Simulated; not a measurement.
Mg2Si (fluorite or antifluorite type, Fm-3m) under volume change, plane-wave PAW LDA, scaled uniformly.

| V (Å³/atom) | E − E(relaxed) (meV/atom) | P (GPa) | gap on the k-mesh (eV) |
|---|---|---|---|
| 18.604 | 35.7 | 6.73 | 0.00 |
| 19.217 | 15.1 | 4.14 | 0.03 |
| 19.830 | 3.6 | 1.91 | 0.07 |
| 20.443 | 0.0 | 0.00 | 0.11 |
| 21.057 | 3.2 | -1.65 | 0.15 |
| 21.670 | 12.3 | -3.06 | 0.18 |
| 22.283 | 26.4 | -4.28 | 0.21 |

### Question
What does a third-order Birch–Murnaghan fit give for V₀, B₀ and B′?

### Answer
V₀ = 20.44 Å³/atom, B₀ = 59.0 GPa, B′ = 4.0.

Symmetry was held in the LDA relaxation; phonons on a q-mesh show no instability.

Potentials: the later of the program's two PAW sets.
